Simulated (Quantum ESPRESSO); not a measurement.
# KBr (changed cell): field gradients at the nuclei

```
KBr
1.0
    0.00000     3.26159     3.36043
    3.26159     0.00000     3.36043
    3.26159     3.26159     0.00000
K Br
1 1
Direct
  0.00000   0.00000   0.00000
  0.50000   0.50000   0.50000
```
The cell was made here from a computed Materials Project entry: strained by +2 % along the cube axis and by -1 % across it, atoms relaxed (PBE without dispersion, pw.x of a modified build of Quantum ESPRESSO, symmetry kept). The parent is KBr in Fm-3m. Stability against distortions was not tested.

Convention: |Vzz| is the largest principal value, η_Q = (Vxx − Vyy)/Vzz, |C_Q| = |eQVzz/h|. Cores are frozen. Against all-electron runs on small test molecules, this scheme's |Vzz| missed by +10 % on K, −5 % on Br.

Quadrupole moments taken as inputs (sizes, barn, from the tables of PySCF and pymatgen): ³⁹K 0.0585, ⁷⁹Br 0.313.

What do the calculations give at each independent site (field gradients by a PBE PAW density (pw.x of Quantum ESPRESSO, JTH datasets) with the all-electron reconstruction of Petrilli and co-workers, 20 Ha, k-mesh 6×6×6 through Γ)?


| site | site symmetry | Vzz (10²¹ V/m²) | η_Q | ∣C_Q∣ (MHz) |
|---|---|---|---|---|
| K (atom 1) | 4/mmm | 0.50 | 0.00 | 0.71 (³⁹K) |
| Br (atom 2) | 4/mmm | 0.54 | 0.00 | 4.06 (⁷⁹Br) |
